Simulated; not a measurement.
A starting guess for SnRu₃N:

```yaml
crystal:
  lattice:
    - [3.88000, 0.00000, 0.00000]
    - [0.00000, 3.88000, 0.00000]
    - [0.00000, 0.00000, 3.88000]
  atoms:
    - { symbol: Sn, position: [0.00000, 0.00000, 0.00000] }
    - { symbol: Ru, position: [0.00000, 0.50000, 0.50000] }
    - { symbol: Ru, position: [0.50000, 0.00000, 0.50000] }
    - { symbol: Ru, position: [0.50000, 0.50000, 0.00000] }
    - { symbol: N, position: [0.50000, 0.50000, 0.50000] }
```

Spin-polarised; directions of the starting spins, atom by atom: 0 ↑ ↑ ↑ 0.

Task: What pressure does DFT-PBEsol with PAW potentials find here?

Result: 44.1 GPa.

Task: Cell and atoms are relaxed under the start's symmetry. What changes?

Result: The volume grows by 13.0 % and the energy changes by -185 meV/atom; space group Pm-3m. Structure at the end of this first relaxation, on a coarse k-mesh:
```yaml
crystal:
  lattice:
    - [4.04087, 0.00000, 0.00000]
    - [0.00000, 4.04087, 0.00000]
    - [0.00000, 0.00000, 4.04087]
  atoms:
    - { symbol: Sn, position: [0.00000, 0.00000, 0.00000] }
    - { symbol: Ru, position: [0.00000, 0.50000, 0.50000] }
    - { symbol: Ru, position: [0.50000, 0.00000, 0.50000] }
    - { symbol: Ru, position: [0.50000, 0.50000, 0.00000] }
    - { symbol: N, position: [0.50000, 0.50000, 0.50000] }
```

The start of the workflow was typed in or built on a structure type; neither database checked (COD, Materials Project) lists it. Its standing as an ambient phase is unchecked. The PBEsol relaxation kept the symmetry of its start; whether a distortion lowers the energy is not shown. The workflow began spin-polarised and lost its moments. Spin–orbit coupling is left out wherever it is not named.

Potentials: the earlier of the program's two PAW sets. The files were generated under PBE; for other functionals the program regenerates the frozen cores, and for LDA and PBEsol the local potential too.
